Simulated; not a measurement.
SrTiO$_{3}$ in space group I4/mcm (No. 140; Sr on 4b, Ti on 4c, O on 8h, O on 4a) at seven volumes, r²SCAN (plane waves, PAW), shape and atoms relaxed at each. One row is withheld.

```tsv
V (Å³/atom)	P (GPa)	gap on the k-mesh (eV)
10.848	21.40	2.63
11.206	13.12	2.52
11.563	6.05	2.42
11.921	0.00	2.32
12.279	-5.16	2.22
12.636	?	?
12.994	-13.39	2.07
```

### Question
Fit the shown pressures and predict the withheld one.

### Answer
Third-order Birch–Murnaghan: P = (3/2)B₀(x^(7/2) − x^(5/2))[1 + (3/4)(B′ − 4)(x − 1)] with x = (V₀/V)^(2/3). Least squares on the six rows gives V₀ = 11.921 Å³/atom, B₀ = 186.1 GPa, B′ = 4.19. At V = 12.636, x = 0.9619 and P = -9.60 GPa. The run itself gave -9.58 GPa.

### Question
Do the same for the gap.

### Answer
A parabola in y = ln(V/V₀) gives E_g = 2.32 + (-3.1)y + (2)y² eV; at y = 0.0582 that is 2.14 eV. The run gave 2.13 eV.

The first step of the workflow began from a Materials Project structure, measured or hypothetical; the Crystallography Open Database files this formula in space group No. 140, but the cells were not matched. It is not the phase usual at ambient conditions (space group No. 221). Symmetry was held in the r²SCAN relaxation. At this level the phase is dynamically unstable (imaginary phonons). The run is not spin-polarised. Scalar-relativistic: spin–orbit coupling is off unless named, which matters more the heavier the elements.

Potentials: the earlier of the program's two PAW sets. The files were generated under PBE; for other functionals the program regenerates the frozen cores, and for LDA and PBEsol the local potential too.
